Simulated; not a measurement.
BaTiO$_{3}$:
```yaml
crystal:
  lattice:
    - [3.99442, 0.00000, 0.00000]
    - [0.00000, 3.99442, 0.00000]
    - [0.00000, 0.00000, 3.99442]
  atoms:
    - { symbol: Ba, position: [0.50000, 0.50000, 0.50000] }
    - { symbol: Ti, position: [0.00000, 0.00000, 0.00000] }
    - { symbol: O, position: [0.50000, 0.00000, 0.00000] }
    - { symbol: O, position: [0.00000, 0.50000, 0.00000] }
    - { symbol: O, position: [0.00000, 0.00000, 0.50000] }
```

Relaxed with r²SCAN.

Give charges and volumes of the independent atoms from Bader basins, plane-wave PAW r²SCAN.



```
atom  Bader charge (e)  Bader volume (Å³)
----  ----------------  -----------------
Ba1              +1.57               20.2
Ti2              +2.32                7.0
O3               -1.30               12.2
```

Space group Pm-3m (cubic perovskite). This is a known high-temperature phase of the composition, computed here at zero pressure and temperature. The r²SCAN relaxation kept the symmetry of its start. At this level the phase is dynamically unstable (imaginary phonons). The run is not spin-polarised. Scalar-relativistic: spin–orbit coupling is off unless named, which matters more the heavier the elements.

Potentials: the earlier of the program's two PAW sets. The files were generated under PBE; for other functionals the program regenerates the frozen cores, and for LDA and PBEsol the local potential too.
